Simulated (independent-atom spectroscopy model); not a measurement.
**Electron backscattering and penetration of YbSb₂S₄**

Material: YbSb₂S₄, density 5.565 g/cm³ (from a DFT-relaxed cell). Monte Carlo simulation with 6000 electron tracks, free-atom Dirac elastic cross sections and the Joy-Luo stopping power; no straggling, secondaries or channelling.

Beam tilt 70° from the normal.

| beam (keV) | backscatter coefficient | mean exit energy / beam energy | depth holding 99 % of tracks (nm) | median deposition depth (nm) | radius holding 90 % of exits (nm) |
| --- | --- | --- | --- | --- | --- |
| 3 | 0.59 | 0.78 | 77 | 17 | 50 |
| 5 | 0.62 | 0.81 | 170 | 37 | 98 |
| 20 | 0.64 | 0.83 | 1500 | 370 | 850 |

Run: 0.44 s of CPU time on 1 thread of Intel(R) Xeon(R) Processor @ 2.60GHz (shared host), peak memory 0.87 GiB.
